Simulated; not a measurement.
This cell of hypothetical SnSe2 (rutile) is off equilibrium:

```xyz
6
Lattice="6.7578 0.0000 0.0000 0.0000 6.7578 0.0000 0.0000 0.0000 4.1418" Properties=species:S:1:pos:R:3 pbc="T T T"
Sn     0.0000     0.0000     0.0000
Sn     3.3789     3.3789     2.0709
Se     2.1130     2.1130     0.0000
Se     5.4919     1.2659     2.0709
Se     1.2659     5.4919     2.0709
Se     4.6448     4.6448     0.0000
```

All values below come from r2SCAN (plane waves to 500 eV, PAW, scalar-relativistic). k mesh 7×7×12 (Γ-centred), Fermi-Dirac smearing 0.05 eV. E stands for the smeared free energy. Compression counts positive. At this level the bands of SnSe2 touch or barely overlap. SnSe2 was placed on the rutile prototype; in this space group it isn't among the measured cells at hand, so it is a hypothetical phase, unless it forms under other conditions; the measured ambient cells at hand have space group No. 164. SnSe2 was relaxed with its symmetry unable to fall.

### Question
What is the stress tensor (GPa)?

### Answer
```
   -4.0      0.0      0.0
    0.0     -4.0      0.0
    0.0      0.0     -6.8
```
The pressure, a third of the trace, is -4.9 GPa.

### Question
It is the relaxed cell scaled evenly to V/V₀ = 1.133, atoms relaxed where free. What is its energy relative to the relaxed cell?

### Answer
65 meV/atom.

(Under strain, the slope of the energy per volume gives the stress and its curvature an elastic modulus.)
